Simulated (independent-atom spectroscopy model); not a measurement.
# X-ray reflectivity of SiO₂ / GaAs

Calculated: specular X-ray reflectivity by Parratt recursion with Névot-Croce roughness and Henke factors; no beam divergence or background; θ is the grazing angle of incidence, not 2θ. Photon energy 6930.3 eV; layers from the top.

| layer | density (g/cm³) | thickness (nm) | roughness of its top (nm) |
| --- | --- | --- | --- |
| SiO₂ | 2.09 | 3.07 | 0.58 |
| GaAs | 5.32 | substrate | 0.28 |

```csv
θ (°),log₁₀ R
0.1,-0.01
0.15,-0.01
0.2,-0.02
0.25,-0.03
0.3,-0.05
0.35,-0.13
0.4,-0.91
0.45,-1.39
0.5,-1.77
0.55,-2.11
0.6,-2.43
0.65,-2.75
0.7,-3.08
0.75,-3.42
0.8,-3.77
0.85,-4.08
0.9,-4.21
0.95,-4.16
1,-4.06
1.05,-3.97
1.1,-3.91
1.15,-3.87
1.2,-3.85
1.25,-3.84
1.3,-3.85
1.35,-3.87
1.4,-3.89
1.45,-3.93
1.5,-3.97
1.55,-4.02
1.6,-4.08
1.65,-4.14
1.7,-4.21
1.75,-4.28
1.8,-4.36
1.85,-4.44
1.9,-4.53
1.95,-4.63
2,-4.73
2.05,-4.83
```

The reflectivity stays below one half from 0.4° on. Away from its ends the grid shows 1 minimum deeper than 0.02 in log₁₀ R, and log₁₀ R is -4.8 at 2.05°.
